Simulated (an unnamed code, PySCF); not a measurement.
A molecule has these computed properties:

- orbital gap (PBE/def2-TZVPD, PySCF; gas phase, geometry B3LYP-D3(BJ)/def2-TZVP) = 6.95 eV
- orbital gap (B3LYP/def2-TZVPD, PySCF; gas phase, geometry B3LYP-D3(BJ)/def2-TZVP) = 8.42 eV
- mean static polarisability (B3LYP/def2-TZVPD, PySCF; gas phase, geometry B3LYP-D3(BJ)/def2-TZVP) = 42.4 bohr³
- highest occupied level (r2SCAN/def2-TZVPD, PySCF; gas phase, geometry B3LYP-D3(BJ)/def2-TZVP) = -8.55 eV
- mean static polarisability (PBE/def2-TZVPD, PySCF; gas phase, geometry B3LYP-D3(BJ)/def2-TZVP) = 43.8 bohr³
- highest occupied level (B3LYP/def2-TZVPD, PySCF; gas phase, geometry B3LYP-D3(BJ)/def2-TZVP) = -9.31 eV
- dipole moment (B3LYP/def2-TZVPD, PySCF; gas phase, geometry B3LYP-D3(BJ)/def2-TZVP) = 0.00 D
- atomisation energy De (CCSD(T)/CBS(def2-TZVPPD,def2-QZVPPD), the unnamed code; geometry B3LYP-D3(BJ)/def2-TZVP (unnamed code). Frozen core, no spin-orbit coupling) = 937.5 kJ/mol
- orbital gap (r2SCAN/def2-TZVPD, PySCF; gas phase, geometry B3LYP-D3(BJ)/def2-TZVP) = 7.89 eV

Question: Identify it.
A. BeCl2 (SMILES [Cl][Be][Cl])
B. HBeI (SMILES [BeH][I])
C. H4BeGe (SMILES [BeH][GeH3])
D. C2H5Be+ (SMILES [Be+][CH2]C)

Answer: A, BeCl2 (SMILES [Cl][Be][Cl]). The others differ: C2H5Be+ (SMILES [Be+][CH2]C) has orbital gap 2.25 eV (PBE/def2-TZVPD, PySCF) and orbital gap 3.69 eV (B3LYP/def2-TZVPD, PySCF; gas phase, geometry PBE0-D3(BJ)/def2-TZVP); HBeI (SMILES [BeH][I]) has orbital gap 6.04 eV (r2SCAN/def2-TZVPD, PySCF; gas phase, geometry r2SCAN-D4/def2-TZVPD) and highest occupied level -7.34 eV (r2SCAN/def2-TZVPD, PySCF; gas phase, geometry r2SCAN-D4/def2-TZVPD); H4BeGe (SMILES [BeH][GeH3]) has orbital gap 5.24 eV (r2SCAN/def2-TZVPD, PySCF) and highest occupied level -7.04 eV (r2SCAN/def2-TZVPD, PySCF).
